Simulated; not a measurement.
According to the unnamed program at the LDA level (PAW), Li in the hcp (Mg type) structure (P6_3/mmc) relaxes to a = 2.991 Å, c = 4.895 Å. Li has 12 nearest neighbours from 2.99 Å (anticuboctahedral).

Electronic character: metallic (no gap).

The first step of the workflow began from a Materials Project structure, measured or hypothetical; the Crystallography Open Database files this formula in space group No. 194, but the cells were not matched. It is not the phase usual at ambient conditions (space group No. 229). Symmetry was held in the LDA relaxation; whether a distortion lowers the energy is not shown. Axis ratios of metals converge slowly with the k-mesh, so a and c are less sure than the volume.

Potentials: the earlier of the program's two PAW sets. The files were generated under PBE; for other functionals the program regenerates the frozen cores, and for LDA and PBEsol the local potential too.
